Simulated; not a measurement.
The relaxed structure here is a generated cell of ZrAl3: the first start was made by placing the elements on the sites of a structure type, and the end was not matched to a known phase here, so it may be hypothetical. Known forms of ZrAl3 include space group No. 139.

The end point of a relaxation of ZrAl₃. Space group R32 (No. 155). Calculation: PBEsol (plane waves to 420 eV, PAW, scalar-relativistic).

```cif
data_Al6Zr2
_chemical_formula_sum 'Zr2 Al6'
_space_group_name_H-M_alt 'P 1'
_space_group_IT_number 1
_cell_length_a 5.24883
_cell_length_b 5.24883
_cell_length_c 5.24883
_cell_angle_alpha 92.146
_cell_angle_beta 92.146
_cell_angle_gamma 92.146
loop_
_space_group_symop_operation_xyz
  'x, y, z'
loop_
_atom_site_label
_atom_site_type_symbol
_atom_site_fract_x
_atom_site_fract_y
_atom_site_fract_z
_atom_site_occupancy
Zr1 Zr 0.19609 0.19609 0.19609 1
Zr2 Zr 0.80391 0.80391 0.80391 1
Al1 Al 0.30561 0.69439 0.00000 1
Al2 Al 0.00000 0.30561 0.69439 1
Al3 Al 0.69439 0.00000 0.30561 1
Al4 Al 0.27629 0.72371 0.50000 1
Al5 Al 0.50000 0.27629 0.72371 1
Al6 Al 0.72371 0.50000 0.27629 1
```

```yaml
volume_per_atom: 18.04 Å³
band_gap: zero (metallic)
Density of states at the Fermi level: about 0.48 states/eV/atom (0.05 eV Fermi–Dirac broadening, 9×9×9 k-mesh)
shortest_distances: Al–Al 2.63 Å; Al–Zr 2.88 Å; Zr–Zr 3.43 Å
k-mesh: 9×9×9
```

Band energies at high-symmetry points (eV from the Fermi level; labels of this space group; no spin-orbit coupling), from −5 eV up to 3.2 eV:

```
point                                                                                              energies
-----  ----------------------------------------------------------------------------------------------------
Γ           -3.86 -3.86 -3.44 -2.25 -2.11 -2.11 -0.96 -0.96 -0.80 -0.15 -0.15 0.39 0.62 1.13 1.13 3.03 3.03
L      -4.76 -4.16 -3.81 -3.16 -2.77 -2.64 -1.99 -1.70 -0.90 -0.70 -0.69 0.18 0.73 2.10 2.28 2.73 3.06 3.08
T                                     -4.79 -3.76 -3.42 -0.13 -0.13 0.15 0.19 0.19 0.31 0.31 1.74 1.74 2.42
P0                              -4.97 -4.82 -3.74 -3.26 -0.21 -0.11 0.14 0.15 0.20 0.27 0.36 1.45 1.84 2.47
P2                              -4.97 -4.82 -3.74 -3.26 -0.21 -0.11 0.14 0.15 0.20 0.27 0.36 1.45 1.84 2.47
F                  -3.13 -2.86 -2.61 -2.24 -1.73 -1.44 -1.11 -0.61 -0.13 0.25 0.59 1.29 1.83 2.59 2.69 3.23
```

No spin polarisation in the result.

The run could not lose the symmetry of its start; a randomly shaken copy of 8 atoms returns to this structure.
